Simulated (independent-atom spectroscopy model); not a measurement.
Simulated: specular X-ray reflectivity by Parratt recursion with Névot-Croce roughness and Henke factors; no beam divergence or background; θ is the grazing angle of incidence, not 2θ. Photon energy 8047.8 eV (λ = 1.5406 Å).

Question: A film of VO₂ lies on Si (density 2.33 g/cm³, roughness 0.31 nm). What thickness, density and surface roughness give this curve?

(θ (°), log₁₀ R): (0.100, -0.02), (0.150, -0.03), (0.200, -0.05), (0.250, -0.15), (0.300, -0.47), (0.350, -1.34), (0.400, -1.77), (0.450, -1.63), (0.500, -1.90), (0.550, -2.53), (0.600, -2.73), (0.650, -2.48), (0.700, -2.54), (0.750, -2.93), (0.800, -3.49), (0.850, -3.27), (0.900, -3.08), (0.950, -3.21), (1.000, -3.64), (1.050, -4.09), (1.100, -3.74), (1.150, -3.59), (1.200, -3.74), (1.250, -4.22), (1.300, -4.57), (1.350, -4.15), (1.400, -4.02), (1.450, -4.20), (1.500, -4.73), (1.550, -5.01), (1.600, -4.55), (1.650, -4.42), (1.700, -4.62), (1.750, -5.20), (1.800, -5.43), (1.850, -4.92), (1.900, -4.80), (1.950, -5.01), (2.000, -5.65), (2.050, -5.84)

Answer: The curve was made with thickness 17.6 nm, density 3.91 g/cm³ and roughness 0.45 nm. In a fit the fringe spacing fixes the thickness, the fringe contrast, and the critical angle where the film's is the higher one, the density, and the decay at high angle the roughness. Three successive clear minima on this grid, from 1.3° to 1.8°, give λ/(2Δsin θ) ≈ 18 nm without a refraction correction.
